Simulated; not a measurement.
## Notes on FeI₂

```
Fe I
1.0
     4.13859    0.00000    0.00000
    -2.06930    3.58412    0.00000
     0.00000    0.00000    6.78490
Fe I
1 2
Direct
  0.00000 0.00000 0.00000
  0.33333 0.66667 0.25000
  0.66667 0.33333 0.75000
```

Level: PBEsol, no spin polarisation; 420 eV; 7×7×4 Γ-centred mesh; cold occupations (width 0.0396 eV); the program, fixed geometry.

Electronic structure: The gap is 0.14 eV, indirect (the least direct gap found is 0.17 eV).
Band edges: Within 0.7 eV of the edges, the states project mainly on Fe d (94 %) below the gap and on Fe d (73 %) and I p (26 %) above it.
Charges: Bader charges in e: Fe +0.61, I -0.31. In the mean Fe gives up most and I takes most.
Stress: The pressure is -10.1 GPa (compression positive), so with the atoms held at these fractions the cell would first shrink; the forces are large, so a full relaxation may end otherwise. The principal stresses -11.4, -9.5, -9.5 GPa differ, so its shape would change too.

Origin: a known structure type with other elements, at an estimated volume, so it need not be a known compound. Caveats: no spin polarisation, so a magnetic state may lie lower; no spin-orbit coupling, which can shift this gap by tenths of an eV; atoms or cell far from equilibrium.

The run behind this (3 atoms in its input) needed 44 s of wall time on one thread (processor not recorded). The program was a development build.
